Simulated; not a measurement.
Input:

SnO2:
```yaml
crystal:
  lattice:
    - [4.76850, 0.00000, 0.00000]
    - [0.00000, 4.76850, 0.00000]
    - [0.00000, 0.00000, 3.21143]
  atoms:
    - { symbol: Sn, position: [0.50000, 0.50000, 0.50000] }
    - { symbol: Sn, position: [0.00000, 0.00000, 0.00000] }
    - { symbol: O, position: [0.19371, 0.80629, 0.50000] }
    - { symbol: O, position: [0.80629, 0.19371, 0.50000] }
    - { symbol: O, position: [0.69371, 0.69371, 0.00000] }
    - { symbol: O, position: [0.30629, 0.30629, 0.00000] }
```

This is the PBEsol-relaxed structure.

**Question.** All from PBEsol in a plane-wave PAW code, unless another level is named. Give the electronic dielectric constant ε∞ (DFPT).

**Answer.** 4.60 (xx = yy), 4.91 (zz).

**Question.** Give the Born charges (a third of the trace).

**Answer.** Sn +4.27, O -2.14 e.

Space group P4_2/mnm (rutile). The cell was relaxed with PBEsol under the symmetry of its start. Spin–orbit coupling is left out wherever it is not named.

Potentials: the earlier of the program's two PAW sets. The files were generated under PBE; for other functionals the program regenerates the frozen cores, and for LDA and PBEsol the local potential too.
